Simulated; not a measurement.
Consider the following.

BN:
```cif
data_B3N3
_chemical_formula_sum 'B3 N3'
_space_group_name_H-M_alt 'P6222'
_space_group_IT_number 180
_space_group_name_Hall 'P 62 2 (0 0 4)'
_cell_length_a 2.59694
_cell_length_b 2.59694
_cell_length_c 5.82378
_cell_angle_alpha 90.000
_cell_angle_beta 90.000
_cell_angle_gamma 120.000
loop_
_atom_site_label
_atom_site_type_symbol
_atom_site_symmetry_multiplicity
_atom_site_Wyckoff_symbol
_atom_site_fract_x
_atom_site_fract_y
_atom_site_fract_z
_atom_site_occupancy
B1 B 3 d 0.50000 0.00000 0.50000 1
N1 N 3 c 0.50000 0.00000 0.00000 1
```

This is the r²SCAN+D4-relaxed structure.

Task: All from the unnamed program at the r²SCAN+D4 level (PAW), unless another level is named. Give the Bader charges.

Result: B +2.19, N -2.19 e.

Space group P6_222. The start of the workflow was typed in or built on a structure type; neither database checked (COD, Materials Project) lists it. It is not the phase usual at ambient conditions (space group No. 186, 194, 216). The r²SCAN+D4 relaxation kept the symmetry of its start; whether a distortion lowers the energy is not shown.

Potentials: the later of the program's two PAW sets.
